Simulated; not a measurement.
Values for one crystal, relaxed and computed with PBE in a plane-wave PAW code; other levels are named.

- Volume per atom = 20.31 Å³
- Electronic character = metallic (no gap)
- Pressure derivative B′ = 5.1
- Bulk modulus (Birch–Murnaghan fit) = 155 GPa
- Density of states at the Fermi level = 0.30 states/eV per atom (mean over ±0.08 eV)
- Formation energy from the elements (no fitted shifts) = -0.14 eV/atom
- Gap with spin–orbit coupling = none (metallic)

**Question.** Pick the material that matches.
A) GaIr, nearly CsCl type
B) SnIr, P6/mmm (Ir on 3f, Sn on 2d, Sn on 1a)
C) IrPt, CsCl type
D) IrW, rock salt

**Answer.** B, SnIr, P6/mmm (Ir on 3f, Sn on 2d, Sn on 1a)

The start of the workflow was typed in or built on a structure type; neither database checked (COD, Materials Project) lists it. COD files the formula under space group No. 194. Its standing as an ambient phase is unchecked. The PBE relaxation kept the symmetry of its start; whether a distortion lowers the energy is not shown. The run is not spin-polarised. The references are the lowest solids computed at this level, not always the standard phases. Spin–orbit coupling is left out wherever it is not named.

Potentials: the earlier of the program's two PAW sets.
